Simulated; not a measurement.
**Calculated with an electronic-structure code: Sr2CdSi2, settings compared**

The command:

```bash
dft run input.yaml --threads 1 --pin off --max-ram 2560MiB --backend cpu --events-out ev --progress --plain --runs-dir out
```

input.yaml:

```yaml
crystal:
  lattice:
    - [4.303063, 0.0, 0.0]
    - [2.151531, -8.180455, 0.0]
    - [0.0, 0.0, -7.344698]
  atoms:
    - { symbol: Sr, position: [0.29708, 0.40584, 0.39476] }
    - { symbol: Sr, position: [0.70292, 0.59416, 0.89476] }
    - { symbol: Sr, position: [0.46603, 0.06794, 0.73448] }
    - { symbol: Sr, position: [0.53397, 0.93206, 0.23448] }
    - { symbol: Cd, position: [0.09575, 0.8085, 0.57788] }
    - { symbol: Cd, position: [0.90425, 0.1915, 0.07788] }
    - { symbol: Si, position: [0.06294, 0.87412, 0.94128] }
    - { symbol: Si, position: [0.93706, 0.12588, 0.44128] }
    - { symbol: Si, position: [0.32509, 0.34982, 0.98596] }
    - { symbol: Si, position: [0.67491, 0.65018, 0.48596] }
  symmetry: { tolerance: 0.0003 }
kpoints:
  mp_grid: { grid: [4, 4, 3], shift: [0, 0, 0] }
magnetization:
  spin_polarized: false
scf:
  occupations: { method: fermi_dirac }
hamiltonian:
  pseudopotentials: { kind: paw }
  xc: r2scan
basis:
  ecutwfc: 500
output:
  forces: true
  stress: true
  eigenvalues: true
```

Origin of the cell: a known structure type with other elements, at an estimated volume, so it need not be a known compound.

The smearing width isn't typed, so it takes its default of 0.1 eV.

Output of this run (shortened):

```
Pseudopotentials: kind: paw
Pseudopotential: Sr, paw, valence charge 10, recommended cutoff 500 eV (meta_gga), Sr.paw
Pseudopotential: Cd, paw, valence charge 20, recommended cutoff 500 eV (meta_gga), Cd.paw
Pseudopotential: Si, paw, valence charge 4, recommended cutoff 500 eV (meta_gga), Si.paw
Functional definition: r2SCAN
  exchange = r2scan_x(k0 = k0, k1 = k1, a1 = a1)
  correlation = r2scan_c
Crystal: 10 atoms, lattice volume = 258.541 Å³
Basis set: ecut = 500 eV, 6569 PW (Γ), exchange–correlation on 128×256×216 points (64 copies of the dense FFT grid, shifted against one another)
Bands: 58, of which v1, the nominal top of the filled ones, is band 48 counted from 1 (47 counted from 0)
Symmetry: 4 space group operations
[… 11 lines left out …]
Initial density: superposition of atomic densities (neutral atoms: chi_scale 0, normalization atom), corrected by the library's trained network
Functional: x = r2scan, c = r2scan; τ floored in thin density (d = 2e-4 eV/Å³)
SCF iter   1: F=—  HF=-33314.235236 eV  Δρ=5.15e-3  dr2=1.37e-1  dr2_τ=5.92e-2  defer=2
SCF iter   2: F=—  HF=-33314.495401 eV  Δρ=3.21e-3  dr2=4.95e-2  dr2_τ=7.15e-4  defer=17
SCF iter   3: F=—  HF=-33314.489338 eV  Δρ=7.26e-4  dr2=4.36e-3  dr2_τ=1.92e-4  defer=17
SCF iter   4: F=—  HF=-33314.489225 eV  Δρ=3.39e-4  dr2=3.97e-4  dr2_τ=7.69e-6  defer=17
SCF iter   5: F=—  HF=-33314.489306 eV  Δρ=1.58e-4  dr2=8.95e-5  dr2_τ=2.95e-6  defer=17
SCF iter   6: F=—  HF=-33314.489667 eV  Δρ=3.69e-5  dr2=1.12e-5  dr2_τ=2.12e-7  defer=17
SCF iter   7: F=—  HF=-33314.489669 eV  Δρ=1.49e-5  dr2=1.39e-6  dr2_τ=1.13e-8  defer=17
SCF iter   8: F=—  HF=-33314.489670 eV  Δρ=3.94e-6  dr2=1.15e-7  dr2_τ=3.95e-9  defer=17
SCF iter   9: F=-33314.489670 eV  HF=-33314.489670 eV  Δρ=1.40e-6  dr2=1.00e-8  dr2_τ=1.22e-10
SCF 1 converged in 9 iterations: F = -33314.489670 eV  dr2 = 1.00e-8
SCF converged after 9 iterations
Free energy (F): -33314.489670 eV
Harris-Foulkes:  -33314.489670 eV  (|F-HF|=2.87e-9)
Internal energy: -33314.221070 eV  (E = F + TS)
E sigma→0 (E₀):  -33314.355370 eV
Entropy (-TS):   -0.268600 eV (-26.860 meV/atom)
Fermi energy:    8.210936 eV
--- Per-component energies (eV) ---
  E_band       = -1380.519992
  E_kinetic    = 2162.725571
  E_local      = -11754.582320  (includes V_loc(G=0)·N_el)
  E_nonlocal   = 971.163496
  E_hartree    = 4926.756358
  E_xc         = -1201.822179
  E_vxc        = -1408.398260  (∫ρ·V_xc dr)
  E_paw        = -21144.672830  (= ΣΔE_a)
  E_vpaw       = -1285.385140  (= ΣTr[D̂ρ^β])
  E_aug_tail   = 0.000029  (compensation charges beyond the density's cutoff)
  E_vtau       = 80.446764  (kinetic-family band-sum trace: ∫τ·v_τ [+ j·A + Jᵃ·Aᵃ] dr)
  E_ewald      = -7271.769776
  E_core_change = -2.019419  (= ΣΔE_core)
  E_smearing   = -0.268600  (= −TS)
  Σ components = -33314.489670   (vs F -33314.489670, Δ=0.00e0)
--- Forces (eV/Å), atoms counted from 1 ---
  atom   1  Sr    -0.000000    -0.140929    -0.152816
[… 4 lines left out …]
  atom   6  Cd    -0.000000    -0.177220     0.026082
  atom   7  Si     0.000000     0.012259     0.085024
  atom   8  Si    -0.000000    -0.012259     0.085024
  atom   9  Si     0.000000     0.160975    -0.118918
  atom  10  Si    -0.000000    -0.160975    -0.118918
  max |Σ_I F_I| component: 1.04e-5 eV/Å
--- Stress (GPa, compression-positive) ---
        7.596416      -0.000000       0.000000
       -0.000000       5.676798       0.000000
        0.000000       0.000000       6.904022
  P = ⅓ Tr σ = 6.7257 GPa (67.257 kbar)
```

The same input was run again with these changes:

1. `scf.occupations.method` fermi_dirac → methfessel_paxton; `scf.occupations.width` default → 0.01
2. `hamiltonian.pseudopotentials` { kind: paw } → { kind: paw, source: jth }; `scf.occupations.method` fermi_dirac → cold; `scf.occupations.width` default → 0.05
3. `scf.n_extra_bands` default → 2
4. `accuracy` default → "yes please"; `scf.max_iter` default → 80

| run | end | SCF iterations | P (GPa) | max force component (eV/Å) | moment (μB) | ΔE(σ→0) (meV/atom) |
| --- | --- | --- | --- | --- | --- | --- |
| base | converged | 9 | 6.73 | 0.177 | – | 0 |
| 1 | converged | 8 | 6.64 | 0.180 | – | 0.58 |
| 2 | input refused | 0 | – | – | – | – |
| 3 | converged | 8 | 6.73 | 0.177 | – | 0.00 |
| 4 | input refused | 0 | – | – | – | – |

Energies are compared only where functional, datasets, charge and starting cell are the same.

Caveats of the base run: the k mesh is coarse if the cell is a metal.

Time of the base run: 18 s of wall time on 1 CPU thread(s) of a shared host, from the program's own first density.
